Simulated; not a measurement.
**Convex hull of Cd–S**

All numbers below come from DFT PBE, scalar-relativistic, plane waves, PAW. No spin polarisation.

The zero of energy is the elements' standard structures at the same level; no fitted shifts are applied.

These are static total energies at zero pressure. Kohn–Sham gaps at this level usually fall short of measured ones. The reference form of S is held partly by dispersion forces, which this level lacks.

Database cells and invented structures were relaxed alike (other known phases may be missing); the table has the lowest at each composition (cells that fell apart into unbonded atoms are left out). The lowest database cells of Cd (-0.006) and S (-0.001) lie slightly below the reference, and the hull starts from those values.

```csv
phase,lowest structure,reached from,V (Å³/atom),ΔE_f (eV/atom),above hull (eV/atom),gap on mesh (eV)
Cd4S,P4/mmm (No. 123),random cell,34.9,0.125,0.392,0.00
Cd3S,R-3c (No. 167),anti-AlF3 type (R-3c),23.9,-0.077,0.256,0.00
Cd2S,Pn-3m (No. 224),Au2S type (Pn-3m),34.8,0.202,0.644,0.00
CdS,P6_3mc (No. 186),a cell as deposited in COD,26.0,-0.660,0.000,1.11
CdS2,C2/m (No. 12),"BaN2 type (C2/c), changed on relaxing",23.6,-0.271,0.170,0.00
Cd2S5,Imm2 (No. 44),random cell with space group Imm2,29.1,-0.014,0.363,0.00
CdS3,P6_3/mmc (No. 194),"PrBr3 type (P6_3/m), changed on relaxing",19.2,0.373,0.703,0.00
```

On the hull of the phases computed: CdS.

CdS2 in this cell would release 170 meV/atom by parting into 33.3 % S + 66.7 % CdS (shares of atoms). Cd3S in this cell would release 256 meV/atom by parting into 50.0 % Cd + 50.0 % CdS (shares of atoms). Cd2S5 in this cell would release 0.36 eV/atom by parting into 42.9 % S + 57.1 % CdS (shares of atoms). Some structure types and database cells were kept out of the candidates from the start, so a known form may be missing.
